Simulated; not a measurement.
**From formation energies to a reaction energy: TaSi3Ni**

Level of theory: DFT PBE, scalar-relativistic, plane waves, PAW. All cells share a 420 eV cutoff and Γ-centred k meshes spaced at most about 0.3 Å⁻¹ (about 0.25 or finer for metals, 2π included). No spin polarisation.

The zero of energy is the elements' standard structures at the same level; no fitted shifts are applied.

Temperature and zero-point effects are left out. Spin–orbit coupling, which can matter for Ta, is left out.

A trial structure of TaSi3Ni (reached from: NdBPt3 type (P4mm); relaxed: space group P4mm (No. 99), a = 3.553 Å, c = 6.450 Å) has a formation energy of -0.076 eV/atom. It holds Si–Si nets (shortest 2.51 Å). At its composition the lowest mixture among the elements and 17 reference phases computed alike (known compounds that weren't computed, and may change it: Si12Ni31) consists of these:

```csv
phase,source,ΔE_f (eV/atom)
SiNi (Pnma),COD,-0.505
TaSi2 (P6_422),COD,-0.479
```

Problem. Write the balanced decomposition and find its energy per atom, per formula unit and per mole of formula units.

Solution. Balancing Ta, Si and Ni gives TaSi3Ni → SiNi + TaSi2. The left side holds 5 atoms, and the products take 2/5 (SiNi) and 3/5 (TaSi2) of them. The mixture therefore lies at 2/5 × (-0.505) + 3/5 × (-0.479) = -0.489 eV/atom. The reaction energy is -0.489 − (-0.076) = -0.413 eV/atom. Times 5 atoms that is -2.065 eV per TaSi3Ni, and times 96.485 it is -199 kJ per mole of TaSi3Ni. Decomposition is downhill, so the trial structure is unstable against this mixture.
